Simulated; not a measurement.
LaNiO₃:
```yaml
crystal:
  lattice:
    - [2.70359, 1.56092, 4.31612]
    - [-2.70359, 1.56092, 4.31612]
    - [0.00000, -3.12184, 4.31612]
  atoms:
    - { symbol: La, position: [0.25000, 0.25000, 0.25000] }
    - { symbol: La, position: [0.75000, 0.75000, 0.75000] }
    - { symbol: Ni, position: [0.00000, 0.00000, 0.00000] }
    - { symbol: Ni, position: [0.50000, 0.50000, 0.50000] }
    - { symbol: O, position: [0.79787, 0.25000, 0.70213] }
    - { symbol: O, position: [0.20213, 0.75000, 0.29787] }
    - { symbol: O, position: [0.70213, 0.79787, 0.25000] }
    - { symbol: O, position: [0.29787, 0.20213, 0.75000] }
    - { symbol: O, position: [0.25000, 0.70213, 0.79787] }
    - { symbol: O, position: [0.75000, 0.29787, 0.20213] }
```

Relaxed with PBEsol. Special points in fractions of this cell's reciprocal vectors: Γ (0.000, 0.000, 0.000); T (0.500, 0.500, 0.500); H2 (0.746, 0.254, 0.500); H0 (0.500, -0.254, 0.254); L (0.500, 0.000, 0.000); S0 (0.377, -0.377, 0.000); S2 (0.623, 0.000, 0.377); F (0.500, 0.000, 0.500).

Problem. List the band energies nearest the Fermi level at these points for PBEsol with spin–orbit coupling (plane waves, PAW).

Solution. In eV from the Fermi level; about four levels below and three above (degenerate sets whole), none deeper than 8.9 eV; points with the same levels are listed once.

```
k                     below                                    above
--  -----------------------  ---------------------------------------
Γ   -0.14 -0.14 -0.14 -0.14                      2.67 2.67 2.67 2.67
T   -0.80 -0.80 -0.80 -0.80  0.97 0.97 0.97 0.97 0.97 0.97 0.97 0.97
H2  -0.18 -0.18 -0.17 -0.17                      1.74 1.74 1.74 1.74
L   -0.72 -0.72 -0.72 -0.72                      1.01 1.01 1.01 1.01
S0  -0.18 -0.18 -0.10 -0.10                      1.24 1.24 2.17 2.17
F   -0.43 -0.43 -0.02 -0.02                      0.91 0.91 2.65 2.65
```

Space group R-3c. The first step of the workflow began from a Materials Project structure, measured or hypothetical; the Crystallography Open Database files this formula in space group No. 167, but the cells were not matched. Whether it is the stable phase at ambient conditions was not checked. Symmetry was held in the PBEsol relaxation; of distortions, only those at the zone centre were tested. The workflow began spin-polarised and lost its moments. No Hubbard U is applied. The compound may be a true metal, but semilocal functionals without U, or a wrong spin order, can also close a gap.

Potentials: the later of the program's two PAW sets.
